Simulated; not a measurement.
Given:

ScGeCN:
```
ScGeCN
1.0
    3.37899     0.00000     0.00000
   -1.68950     2.92629     0.00000
    0.00000     0.00000     5.28879
Sc Ge C N
1 1 1 1
Direct
  0.33333   0.66667   0.52620
  0.66667   0.33333   0.99923
  0.33333   0.66667   0.09267
  0.66667   0.33333   0.63189
```

This is the PBEsol-relaxed structure. x, y and z are the axes in which the lattice vectors are written.

Question: All from plane-wave PAW PBEsol, unless another level is named. Estimate the formation energy from the elements (no fitted shifts).

Answer: -50 kJ/mol-atom.

Question: Give the gap with spin–orbit coupling.

Answer: 2.16 eV.

Question: What about the band gap?

Answer: 2.17 eV (indirect).

Question: Predict the valence-band maximum.

Answer: at K.

Question: Give the conduction-band minimum.

Answer: off the standard path, at k = (0.000, 0.445, -0.422) in fractions of the reciprocal vectors.

Space group P3m1. The start of the workflow was typed in or built on a structure type; neither database checked (COD, Materials Project) lists it. Whether it is the stable phase at ambient conditions was not checked. Symmetry was held in the PBEsol relaxation; whether a distortion lowers the energy is not shown. No spin polarisation was allowed. The references are the lowest solids computed at this level, not always the standard phases (solids in place of the gases). Scalar-relativistic: spin–orbit coupling is off unless named, which matters more the heavier the elements.

Potentials: the earlier of the program's two PAW sets. The files were generated under PBE; for other functionals the program regenerates the frozen cores, and for LDA and PBEsol the local potential too.
